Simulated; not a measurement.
The relaxed structure here is a generated cell of TiSi2: the first start was made by placing the elements on the sites of a structure type, and the end was not matched to a known phase here, so it may be hypothetical. Known forms of TiSi2 include space group No. 63, 70.

The end point of a relaxation of TiSi2. Level of theory: PBEsol (plane waves to 420 eV, PAW, scalar-relativistic).

```xyz
6
Lattice="-1.9123 2.8466 3.9499 1.9123 -2.8466 3.9499 1.9123 2.8466 -3.9499" Properties=species:S:1:pos:R:3 pbc="T T T"
Ti     0.0000     1.4233     4.6072
Ti     1.9123     1.4233    -0.6573
Si     0.0000     0.2663     1.1570
Si     1.9123     0.2663     2.7929
Si     1.9123     2.5803     2.7929
Si     0.0000     2.5803     1.1570
```

Determine the symmetry and give the standard cell with its independent sites.

Space group Imma (No. 74); a = 3.8247 Å, b = 5.6932 Å, c = 7.8998 Å, α = β = γ = 90.00°

| atom | site | symmetry | x | y | z |
|---|---|---|---|---|---|
| Ti | 4e | mm2 | 0.0000 | 0.2500 | 0.4168 |
| Si | 8h | m.. | 0.0000 | 0.5468 | 0.1465 |

Give the shortest distances between elements (the closest pairs, up to four, under 3.6 Å).

Si–Si 2.31 Å; Si–Ti 2.60 Å; Ti–Ti 3.14 Å.

```yaml
volume_per_atom: 14.33 Å³
band_gap: no gap (metallic)
Density of states at the Fermi level: about 0.43 states/eV/atom (0.05 eV Fermi–Dirac broadening, 15×15×15 k-mesh)
```

No spin polarisation in the result.

The run could not lose the symmetry of its start, so the end can be a saddle point.

It was reached from a disturbed copy of a Cmcm (No. 63) cell, against which it lies -0.19 eV/atom. That cell is a distorted fluorite-type structure, not the known No. 63 form of TiSi2, so the difference says nothing about stability against the known forms.
